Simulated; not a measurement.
Ba2N (space group R-3m)

```cif
data_Ba2N
_chemical_formula_sum 'Ba2 N1'
_space_group_name_H-M_alt 'P 1'
_space_group_IT_number 1
_cell_length_a 7.94181
_cell_length_b 7.94181
_cell_length_c 7.94181
_cell_angle_alpha 29.329
_cell_angle_beta 29.329
_cell_angle_gamma 29.329
loop_
_space_group_symop_operation_xyz
  'x, y, z'
loop_
_atom_site_label
_atom_site_type_symbol
_atom_site_fract_x
_atom_site_fract_y
_atom_site_fract_z
_atom_site_occupancy
Ba1 Ba 0.73212 0.73212 0.73212 1
Ba2 Ba 0.26788 0.26788 0.26788 1
N1 N 0.00000 0.00000 0.00000 1
```

This relaxed cell (volume V₀) is scaled evenly in all directions, its shape held. The atoms relax within the cell's symmetry.

Method: PBE (plane waves to 420 eV, PAW, scalar-relativistic). k mesh 14×14×14 (Γ-centred), Fermi-Dirac smearing 0.05 eV. E stands for the smeared free energy. With the shape held, the modulus is that of even scaling; a crystal free to change shape is softer. Ba2N was relaxed with its symmetry unable to fall. The zero of ΔE is the relaxed starting cell. The last digit holds for this mesh only.

| V (Å³/atom) | ΔE (meV/atom) |
|---|---|
| 31.905 | 25.5 |
| 32.792 | 13.8 |
| 33.678 | 5.9 |
| 34.564 | 1.4 |
| 35.450 | 0.0 |
| 36.337 | 1.3 |
| 37.223 | 5.1 |
| 38.109 | 11.2 |
| 38.995 | 19.2 |

Task: What bulk modulus at fixed cell shape B₀ follows from a third-order Birch-Murnaghan fit?

Result: 19.9 GPa.

Task: What is the fitted pressure derivative B₀′?

Result: 3.1.

(A scan under strain: stresses follow from slopes of the energy per volume, elastic moduli from its curvatures.)
